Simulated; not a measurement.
PaTe in the PtS-type structure

Computed with an electronic-structure code (plane waves, PAW, 420 eV cutoff): PBEsol, scalar-relativistic, collinear spin, 8×8×4 k-mesh, Gaussian smearing of 0.05 eV. The datasets are the program's generated set soft_2.

```cif
data_structure
_symmetry_space_group_name_H-M 'P4_2/mmc'
_symmetry_Int_Tables_number 131
_cell_length_a 3.7846
_cell_length_b 3.7846
_cell_length_c 9.7090
_cell_angle_alpha 90.000
_cell_angle_beta 90.000
_cell_angle_gamma 90.000
_cell_volume 139.06
loop_
_atom_site_label
_atom_site_type_symbol
_atom_site_symmetry_multiplicity
_atom_site_Wyckoff_symbol
_atom_site_fract_x
_atom_site_fract_y
_atom_site_fract_z
_atom_site_occupancy
Pa1 Pa 2 c 0.00000 0.50000 0.00000 1
Te1 Te 2 e 0.00000 0.00000 0.25000 1
```

This is a trial structure: such lanthanide and actinide compounds mostly take the rock-salt structure.

Magnetic state: ferromagnetic, site spin moments Pa 1.00 μB.

The pressure at this geometry is -3.6 GPa.

Which orbitals carry the states at the Fermi level, and how many states are there?

Within 0.1 eV of it: Pa 5f 72 %, Pa 6d 24 % (shares among the projected shells; no valence p shell of Pa is among them). The density of states at the Fermi level is about 15 states/eV per cell, averaged over 0.3 eV.

Density of states (tetrahedra, averaged over 0.3 eV; states/eV per cell of 4 atoms; energy in eV from the Fermi level; projections on Löwdin-orthogonalised atomic orbitals, summed over sites):

```tsv
E	total	Pa 5f up	Pa 5f down	Te 5p	Pa 6d up	Pa 6d down
-5.50	0.0	0.0	0.0	0.0	0.0	0.0
-5.20	0.1	0.0	0.0	0.1	0.0	0.0
-4.90	0.7	0.0	0.0	0.4	0.1	0.0
-4.60	2.3	0.0	0.0	1.3	0.3	0.2
-4.30	3.4	0.0	0.0	2.0	0.4	0.4
-4.00	4.7	0.1	0.1	2.8	0.7	0.7
-3.70	3.7	0.1	0.1	2.4	0.4	0.4
-3.40	3.8	0.1	0.1	2.5	0.4	0.4
-3.10	3.6	0.1	0.1	2.4	0.4	0.4
-2.80	3.2	0.1	0.1	2.2	0.3	0.3
-2.50	2.6	0.1	0.1	1.7	0.2	0.2
-2.20	2.5	0.1	0.1	1.6	0.2	0.2
-1.90	2.4	0.1	0.1	1.6	0.3	0.2
-1.60	3.8	0.2	0.2	2.2	0.6	0.3
-1.30	3.3	0.3	0.2	1.6	0.7	0.4
-1.00	2.8	0.3	0.2	0.7	0.8	0.4
-0.70	3.3	0.5	0.1	0.2	1.4	0.6
-0.40	5.0	1.4	0.2	0.2	1.7	1.1
-0.10	11.7	7.0	0.8	0.2	1.6	1.7
0.20	14.6	10.5	1.1	0.2	1.1	1.3
0.50	24.8	13.0	8.3	0.3	0.8	2.0
0.80	25.0	7.3	14.8	0.5	0.8	1.2
1.10	16.5	2.2	11.2	0.5	1.3	0.8
1.40	8.9	1.3	4.1	0.6	1.5	0.8
1.70	5.0	0.3	1.9	0.4	0.8	1.3
2.00	4.0	0.2	1.2	0.3	0.7	1.4
2.30	3.1	0.2	0.3	0.1	1.3	0.7
```

No spin–orbit coupling, a notable omission for heavy elements. The run wasn't fully tested for a lower electronic state. Site moments are of spin, integrated over atomic spheres. No antiparallel order was tried.

Time and hardware: the run behind this (4 atoms in its input, 3 SCF iterations) needed 38 s (wall time) on 4 threads (processor not recorded). The program was a development build.
